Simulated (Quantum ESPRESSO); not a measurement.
Field gradients of SrBr$_{2}$ from a PBE PAW density (pw.x of a modified build of Quantum ESPRESSO, JTH datasets) with the all-electron reconstruction of Petrilli and co-workers. The input of pw.x:

```
&CONTROL
  calculation = 'scf'
  prefix = 'x'
  pseudo_dir = './pseudo'
  outdir = './out'
  tprnfor = .true.
/
&SYSTEM
  ibrav = 0
  nat = 6
  ntyp = 2
  ecutwfc = 40
  ecutrho = 160
  occupations = 'fixed'
  nbnd = 28
/
&ELECTRONS
  conv_thr = 1e-11
/
ATOMIC_SPECIES
Sr 87.620 Sr.GGA_PBE-JTH.UPF
Br 79.904 Br.GGA_PBE-JTH.UPF
CELL_PARAMETERS angstrom
    7.143730950000     0.000000000000     0.000000000000
    0.000000000000     7.143730950000     0.000000000000
    0.000000000000     0.000000000000     4.628844000000
ATOMIC_POSITIONS crystal
Sr     0.000000000000     0.000000000000     0.000000000000
Sr     0.500000000000     0.500000000000     0.500000000000
Br     0.303131938600     0.303131938600     0.000000000000
Br     0.696868061400     0.696868061400     0.000000000000
Br     0.196868061400     0.803131938600     0.500000000000
Br     0.803131938600     0.196868061400     0.500000000000
K_POINTS automatic
3 3 5 0 0 0
```
The cell was made here from a computed Materials Project entry: strained by -1 % along the unique axis and by +0.5 % across it, atoms relaxed (PBE without dispersion, pw.x of Quantum ESPRESSO, symmetry kept). The parent is SrBr2 in P4₂/mnm; whether this form has been observed was not checked. Stability against distortions was not tested.

Vzz is the sum of three terms, each taken along its main axis: the smooth valence density, the ions (nucleus and frozen core) with the augmentation charges of all other spheres, and the all-electron minus smooth density in the atom's own sphere. The split hangs on the datasets.  Cores are frozen. Against all-electron runs on small test molecules, this scheme's |Vzz| missed by −5 % on Br. Sr had no test against all-electron runs.

```tsv
site	smooth valence density	ions and other spheres	own sphere	Vzz (a.u.)
Sr (atoms 1, 2)	-0.057	0.056	?	?
Br (atoms 3, 4, 5, 6)	0.131	-0.154	?	?
```

Task: What belongs in the gaps?

Result: 
- Sr (atoms 1, 2), own sphere: -0.163
- Sr (atoms 1, 2), Vzz (a.u.): -0.164
- Br (atoms 3, 4, 5, 6), own sphere: -0.959
- Br (atoms 3, 4, 5, 6), Vzz (a.u.): -0.983
